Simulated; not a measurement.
An input (plane waves, PAW) for ThH (rocksalt structure) that has something wrong with it:

```yaml
crystal:
  lattice:
    - [0.0, 2.5556672912, 2.5556672912]
    - [2.5556672912, 0.0, 2.5556672912]
    - [2.5556672912, 2.5556672912, 0.0]
  atoms:
    - { symbol: Th, position: [0.5, 0.5, 0.5] }
    - { symbol: H, position: [0.0, 0.0, 0.0] }
basis:
  ecutwfc: 420
  ecutrho_ratio: 4
kpoints:
  mp_grid: { grid: [10, 10, 10] }
hamiltonian:
  xc: pbesol
scf:
  occupations: { method: gaussian, width: 0.05 }
  max_iter: 1
output:
  forces: true
  stress: true
```

Launched as:
```sh
dft run input.yaml --threads 4 --pin off --max-ram 4096MiB --backend cpu --events-out ev --progress --plain --runs-dir out
```

Question: What is wrong with it?

Answer: Too few SCF iterations. Against the sound input: scf.max_iter: 1.

What the program printed:

SCF trace (energy estimate counted from the last row):
| iteration | ΔE (eV) | density residual (eV) |
| --- | --- | --- |
| 1 | 0.000 | 2.91e-2 |

```
Error: did not converge after 1 iterations: dr2 = 2.91e-2 (threshold 1.00e-7), under the density mixer `msr1`, which `scf.mixing.algorithm: auto` chose by the deck's other keys (type `scf.mixing.algorithm: msr1` to keep it); raise `scf.max_iter`, which need not help a stalled SCF, or adjust the mixing (`scf.mixing`) or, under a smearing, its width (`scf.occupations.width`, in either direction: another width is another result); this SCF holds its density and magnetisation to the symmetry operations that it keeps, and cannot end on a state that breaks one of them: if the state sought breaks one, re-run with `crystal.symmetry.detect: false`, without `crystal.symmetry.time_reversal: true`, on a non-collinear deck whose state breaks time reversal, with `crystal.symmetry.time_reversal: false` beside it (there exact exchange or a DFT+U term alone can polarise the run; a magnetic state wants starting …
```

The run ended without convergence. Cost: 0.27 s on 4 threads of Arm Neoverse V2 (shared host), peak memory 0.27 GiB. The run before the change (PBEsol, 420 eV, 10×10×10 mesh) gave:

```tsv
run	P (GPa)	gap on the mesh (eV)	cell moment (μB)	largest force component (eV/Å)
sound	0.0	metal	–	0.000
```

The cell came from substitution into a structure type; whether the compound takes it is for experiment to say.

Of that run: The cell is a metal with an odd number of electrons, and spin polarisation wasn't tried.
